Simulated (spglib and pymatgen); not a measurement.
```cif
data_S4Se4W4
_chemical_formula_sum 'W4 Se4 S4'
_space_group_name_H-M_alt 'P3m1'
_space_group_IT_number 156
_space_group_name_Hall 'P 3 -2"'
_cell_length_a 3.25343
_cell_length_b 3.25343
_cell_length_c 36.93006
_cell_angle_alpha 90.000
_cell_angle_beta 90.000
_cell_angle_gamma 120.000
loop_
_atom_site_label
_atom_site_type_symbol
_atom_site_symmetry_multiplicity
_atom_site_Wyckoff_symbol
_atom_site_fract_x
_atom_site_fract_y
_atom_site_fract_z
_atom_site_occupancy
W1 W 1 a 0.00000 0.00000 0.09390 1
W2 W 1 a 0.00000 0.00000 0.46960 1
W3 W 1 b 0.33333 0.66667 0.28180 1
W4 W 1 b 0.33333 0.66667 0.65760 1
Se1 Se 1 a 0.00000 0.00000 0.70380 1
Se2 Se 1 b 0.33333 0.66667 0.42340 1
Se3 Se 1 b 0.33333 0.66667 0.51590 1
Se4 Se 1 a 0.00000 0.00000 0.61130 1
S1 S 1 a 0.00000 0.00000 0.32380 1
S2 S 1 b 0.33333 0.66667 0.05190 1
S3 S 1 b 0.33333 0.66667 0.13590 1
S4 S 1 a 0.00000 0.00000 0.23980 1
```

### Question
What layers does a cut along (100) meet, and what is the surface unit cell?

### Answer
Surface mesh 3.253 Å × 36.930 Å, angle 90.0°, area 120.15 Å². The stacking repeats (up to a lateral shift) every 2.818 Å. Layers (atoms within 0.1 Å grouped), per mesh:

```tsv
layer	height (Å)	atoms	gap to next (Å)
1	0.00	S2 Se2 W2	0.94
2	0.94	S2 Se2 W2	1.88
```

Structure: Materials Project mp-1028488, relaxed with DFT. (spglib and pymatgen; tolerance 0.01 Å.)
